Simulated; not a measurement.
Input file for the program:

Input:
```yaml
crystal:
  lattice:
    - [0.0, 2.7321936431, 2.7321936431]
    - [2.7321936431, 0.0, 2.7321936431]
    - [2.7321936431, 2.7321936431, 0.0]
  atoms:
    - { symbol: Ce, position: [0.0, 0.0, 0.0] }
    - { symbol: O, position: [0.25, 0.25, 0.25] }
    - { symbol: O, position: [0.75, 0.75, 0.75] }
kpoints:
  mp_grid: { grid: [9, 9, 9] }
basis: { xc_grid: 2 }
hamiltonian:
  xc: pbe
  pseudopotentials: { kind: paw }
scf:
  occupations: { method: gaussian, width: 0.01 }
relax:
  f_tol: 0.01
  max_steps: 60
  cell: { stress_tol: 0.015 }
output: { eigenvalues: true }
```

Output (shortened):

```
Pseudopotential: Ce, paw, valence charge 12
Pseudopotential: O, paw, valence charge 6
Functional definition: PBE
Crystal: 3 atoms, lattice volume = 40.791 Å³
Basis set: ecut = 420 eV, 821 PW (Γ), exchange–correlation on 54×54×54 points (8 copies of the dense FFT grid, shifted against one another)
Bands: 22, of which v1, the nominal top of the filled ones, is band 12 counted from 1 (11 counted from 0)
Symmetry: 48 space group operations
Space group: Fm-3m (ITA 225), of the structure as read, at distance tolerance 3.4e-5 Å
k-points: 35 of 729
SCF iter   1: F=—  HF=-7715.822023 eV  |F-HF|=—  |Δ(HF+E_count)|=         —  Δρ=4.58e-3  dr2=5.71e-3  ethr=1.77e-3  ⟨swp⟩=6.0  Hψ=3684  notcnv=0
preconditioner: auto → none
SCF iter   2: F=—  HF=-7715.829855 eV  |F-HF|=—  |Δ(HF+E_count)|=   7.83e-3  Δρ=1.05e-2  dr2=4.98e-2  ethr=2.38e-5  ⟨swp⟩=3.0  Hψ=1927  notcnv=0  defer=105
SCF iter   3: F=—  HF=-7715.826708 eV  |F-HF|=—  |Δ(HF+E_count)|=   3.15e-3  Δρ=5.58e-3  dr2=1.42e-2  ethr=2.38e-5  ⟨swp⟩=3.0  Hψ=1554  notcnv=0  defer=105
SCF iter   4: F=—  HF=-7715.826162 eV  |F-HF|=—  |Δ(HF+E_count)|=   5.46e-4  Δρ=2.10e-3  dr2=1.97e-3  ethr=2.38e-5  ⟨swp⟩=2.5  Hψ=936  notcnv=0  defer=105
SCF iter   5: F=—  HF=-7715.826119 eV  |F-HF|=—  |Δ(HF+E_count)|=   4.28e-5  Δρ=3.66e-4  dr2=6.11e-5  ethr=8.20e-6  ⟨swp⟩=2.0  Hψ=910  notcnv=0  defer=105
SCF iter   6: F=—  HF=-7715.826060 eV  |F-HF|=—  |Δ(HF+E_count)|=   5.90e-5  Δρ=2.79e-5  dr2=1.88e-7  ethr=2.55e-7  ⟨swp⟩=2.1  Hψ=817  notcnv=0  defer=105
SCF iter   7: F=-7715.826061 eV  HF=-7715.826061 eV  |F-HF|=6.88e-9  |Δ(HF+E_count)|=   5.29e-7  Δρ=9.52e-6  dr2=2.67e-8  ethr=4.17e-10  ⟨swp⟩=9.1  Hψ=3740  notcnv=0
SCF 1 converged in 7 iterations: F = -7715.826061 eV  dr2 = 2.67e-8
relax step   1: F+E_penalty+E_count = -7715.82606079 eV  Δ(F+E_penalty+E_count) = +0.000e0 eV  max|allowed force component| = 2.005e-17 eV/Å  Δτ_max = 0.0000 Å  P = -0.012 GPa  Ω = 40.791 Å³  (7 SCF iters, dr2 threshold 1.00e-7 eV, accepted)
Crystal: 3 atoms, lattice volume = 40.791 Å³
iter 1 solved again at ethr=2.02e-8 eV; its pass at ethr=3.10e-3 eV (dr2=4.86e-6 eV) is discarded
SCF iter   1: F=—  HF=-7715.826121 eV  |F-HF|=—  |Δ(HF+E_count)|=         —  Δρ=9.48e-6  dr2=2.42e-8  ethr=2.02e-8  ⟨swp⟩=4.2  Hψ=6180  notcnv=0
preconditioner: auto → none
SCF iter   2: F=—  HF=-7715.826061 eV  |F-HF|=—  |Δ(HF+E_count)|=   6.01e-5  Δρ=5.86e-6  dr2=1.85e-8  ethr=1.01e-10  ⟨swp⟩=2.3  Hψ=1204  notcnv=0
SCF iter   3: F=—  HF=-7715.826061 eV  |F-HF|=—  |Δ(HF+E_count)|=   3.49e-9  Δρ=1.01e-5  dr2=4.28e-8  ethr=7.70e-11  ⟨swp⟩=2.5  Hψ=1174  notcnv=0
SCF iter   4: F=—  HF=-7715.826061 eV  |F-HF|=—  |Δ(HF+E_count)|=   3.57e-9  Δρ=1.38e-6  dr2=6.34e-10  ethr=7.70e-11  ⟨swp⟩=2.0  Hψ=1012  notcnv=0
SCF iter   5: F=—  HF=-7715.826061 eV  |F-HF|=—  |Δ(HF+E_count)|=   1.35e-9  Δρ=4.26e-7  dr2=6.36e-11  ethr=2.64e-12  ⟨swp⟩=2.0  Hψ=1146  notcnv=0
SCF iter   6: F=—  HF=-7715.826061 eV  |F-HF|=—  |Δ(HF+E_count)|=  4.46e-11  Δρ=1.00e-7  dr2=3.74e-12  ethr=1.00e-12  ⟨swp⟩=1.8  Hψ=803  notcnv=0
SCF iter   7: F=-7715.826061 eV  HF=-7715.826061 eV  |F-HF|=4.55e-12  |Δ(HF+E_count)|=    0.00e0  Δρ=3.14e-8  dr2=2.68e-13  ethr=1.00e-12  ⟨swp⟩=5.3  Hψ=2579  notcnv=0
SCF 2 converged in 7 iterations: F = -7715.826061 eV  dr2 = 2.68e-13
relax step   2: F+E_penalty+E_count = -7715.82606080 eV  Δ(F+E_penalty+E_count) = -1.182e-8 eV  max|allowed force component| = 1.311e-17 eV/Å  Δτ_max = 0.0000 Å  P = -0.013 GPa  Ω = 40.791 Å³  stress off target by 1.32e-2 GPa  SCF on the basis re-selected at …
basis re-selected at this cell: Δ(F+E_penalty+E_count) = -1.182e-8 eV, ΔP = -0.001 GPa vs the last step
the relaxation is at rest under the 48 symmetry operations that the run kept from its start: a minimum is not shown …
SCF converged after 7 iterations
Free energy (F): -7715.826061 eV
Harris-Foulkes:  -7715.826061 eV  (|F-HF|=4.55e-12)
Internal energy: -7715.826061 eV  (E = F + TS)
E sigma→0 (E₀):  -7715.826061 eV
Fermi energy:    11.661948 eV
--- Per-component energies (eV) ---
  E_band       = 20.464960
  E_kinetic    = 737.551400
  E_local      = -941.315839  (includes V_loc(G=0)·N_el)
  E_nonlocal   = 32.042250
  E_hartree    = 333.657578
  E_xc         = -379.254858
  E_vxc        = -446.778346  (∫ρ·V_xc dr)
  E_paw        = -5785.975562  (= ΣΔE_a)
  E_vpaw       = -28.354473  (= ΣTr[D̂ρ^β])
  E_aug_tail   = 0.004808  (compensation charges beyond the density's cutoff)
  E_ewald      = -1712.535838
  E_smearing   =  0.000000  (= −TS)
  E_closure    = 0.000000  (closes the sum)
  Σ components = -7715.826061   (vs F -7715.826061, Δ=0.00e0)
  [band-id]    e_kinetic+e_local+e_nonlocal+2·e_hartree+e_vxc+e_vpaw+e_augmentation_tail = 20.464955   (vs E_band 20.464960, Δ=-5.43e-6)
--- Forces (eV/Å), atoms counted from 1 ---
  atom   1  Ce     0.00000000     0.00000000     0.00000000
  atom   2  O      0.00000000     0.00000000     0.00000000
  atom   3  O      0.00000000     0.00000000     0.00000000
  max |Σ_I F_I| component: 2.31e-17 eV/Å
--- Stress (GPa, compression-positive) ---
       -0.013168       0.000000       0.000000
        0.000000      -0.013168       0.000000
        0.000000       0.000000      -0.013168
  P = ⅓ Tr σ = -0.0132 GPa (-0.132 kbar)
--- Band table (eV; the first three rows and the last of 35) ---
  k-point 0: bands = ["-21.7408", "-5.5342", "-4.5895", "-3.9851", "-3.9851", "-3.9851", "7.0151", "7.0151", "7.0151", "10.1591", "10.1591", "10.1591", "12.9303", "12.9303", "12.9303", "13.1582", "13.5596", "13.5596", "13.5596", "16.7438", "16.7438", "17.5960"]
  k-point 1: bands = ["-21.7198", "-5.9686", "-4.6827", "-4.0118", "-4.0118", "-3.5283", "7.1262", "7.1262", "7.3135", "10.0453", "10.1133", "10.1133", "12.9198", "12.9198", "12.9314", "13.1740", "13.4504", "13.4881", "13.4881", "16.9106", "16.9106", "17.9697"]
  k-point 2: bands = ["-21.6660", "-6.6614", "-4.9309", "-4.0777", "-4.0777", "-2.7406", "7.4000", "7.4000", "8.0543", "9.8165", "10.0160", "10.0160", "12.8826", "12.8826", "12.9340", "13.1586", "13.2703", "13.3873", "13.3873", "17.2301", "17.2301", "18.6727"]…
  k-point 34: bands = ["-21.4984", "-7.2672", "-6.8966", "-4.5208", "-2.5297", "-2.0276", "7.8792", "8.5331", "9.4191", "9.7294", "9.9933", "10.2922", "12.6947", "12.8071", "12.8091", "13.0033", "13.0702", "13.0713", "13.7529", "16.9451", "18.1678", "19.4980"]…
--- Relaxed structure (1 steps of the walk, 1 accepted, 1 SCFs on fresh bases) ---
  F+E_penalty+E_count = -7715.82606080 eV   max|allowed force component| = 1.311e-17 eV/Å   (the final SCF, on the basis selected at the relaxed cell)
  cell:  # Å, volume = 40.7910 Å³
    - [0.0, 2.7321936431, 2.7321936431]
    - [2.7321936431, 0.0, 2.7321936431]
    - [2.7321936431, 2.7321936431, 0.0]
  atoms:
    - { symbol: Ce, position: [0.0, 0.0, 0.0] }
    - { symbol: O, position: [0.25, 0.25, 0.25] }
    - { symbol: O, position: [0.7499999999999999, 0.7499999999999999, 0.7499999999999999] }
```

Cost: about 5 core-seconds (a rough figure) on shared cores.

The PBE relaxation kept the symmetry of its start. The run is not spin-polarised. The 4f shell is in the valence. No Hubbard U is applied. Scalar-relativistic: spin–orbit coupling is off unless named, which matters more the heavier the elements.

Potentials: the later of the program's two PAW sets.

The program is a plane-wave DFT code.
